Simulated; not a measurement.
Question: Each is relaxed and computed with DFT-r²SCAN with PAW potentials. Which is the only metal?
A. SiO2, Cmce (Si on 4a, O on 8f)
B. Si3N4, I-43d (N on 16c, Si on 12b)
C. SiGe, wurtzite
D. LaSi2Ag2, I4/mmm (Ag on 4d, Si on 4e, La on 2a)

Answer: D, LaSi2Ag2, I4/mmm (Ag on 4d, Si on 4e, La on 2a). LaSi2Ag2: metal; SiO2: gap 7.32 eV (indirect); SiGe: gap 0.66 eV (indirect); Si3N4: gap 4.74 eV (indirect). Not the usual ambient phase: SiO2, Cmce (Si on 4a, O on 8f); Si3N4, I-43d (N on 16c, Si on 12b). Standing as an ambient phase not checked: LaSi2Ag2, I4/mmm (Ag on 4d, Si on 4e, La on 2a); SiGe, wurtzite. Unstable at this level: SiO2, Cmce (Si on 4a, O on 8f). All cells were relaxed under the symmetry of their starts (and spin orders); stability against distortions was not tested throughout. Rows with no word on spin ran without spin polarisation. Scalar-relativistic: spin–orbit coupling is off unless named, which matters more the heavier the elements.

Potentials: the later of the program's two PAW sets.
